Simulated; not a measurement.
NaCl (rock salt, Fm-3m) under volume change, PBEsol (plane waves, PAW), scaled uniformly.

| V (Å³/atom) | E − E(relaxed) (meV/atom) | P (GPa) | gap on the k-mesh (eV) |
|---|---|---|---|
| 19.998 | 17.2 | 3.05 | 5.39 |
| 20.657 | 7.2 | 1.85 | 5.25 |
| 21.316 | 1.7 | 0.85 | 5.13 |
| 21.976 | 0.0 | 0.00 | 5.01 |
| 22.635 | 1.5 | -0.71 | 4.90 |
| 23.294 | 5.7 | -1.31 | 4.80 |
| 23.953 | 12.2 | -1.82 | 4.71 |

Problem. What does a third-order Birch–Murnaghan fit give for V₀, B₀ and B′?

Solution. V₀ = 21.98 Å³/atom, B₀ = 25.8 GPa, B′ = 4.7.

Problem. How does the gap respond to pressure near equilibrium?

Solution. dE_g/d ln V ≈ -3.8 eV, so dE_g/dP = −(dE_g/d ln V)/B₀ ≈ 150 meV/GPa (for the gap sampled on this mesh).

Symmetry was held in the PBEsol relaxation; phonons on a q-mesh show no instability.

Potentials: the later of the program's two PAW sets.
